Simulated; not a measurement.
Problem. ZrCl₂ in space group R3m (No. 160; Zr on 3a, Cl on 3a, Cl on 3a) is relaxed with DFT-r²SCAN with PAW potentials. What lattice parameters of the conventional cell result?

Solution. a = 3.405 Å, c = 20.223 Å.

Problem. Give the free coordinates with the occupied sites.

Solution. In one choice of origin and axes:

```csv
atom,site,symmetry,x,y,z
Zr,3a,3m,0.0000,0.0000,0.0001
Cl,3a,3m,0.0000,0.0000,0.4180
Cl,3a,3m,0.0000,0.0000,0.2488
```

Problem. Is it a metal or does it have a gap at this level?

Solution. A gap of 1.04 eV, indirect.

The workflow started from a Materials Project entry (that database holds measured and hypothetical structures alike); the Crystallography Open Database files this formula in space group No. 160, but the cells were not matched. Whether it is the stable phase at ambient conditions was not checked. The cell was relaxed with r²SCAN under the symmetry of its start; whether a distortion lowers the energy is not shown. The run is not spin-polarised. A crystal of weakly bound layers computed without a dispersion correction: the cell and the soft elastic constants depend strongly on that. Spin–orbit coupling is left out wherever it is not named.

Potentials: the later of the program's two PAW sets.
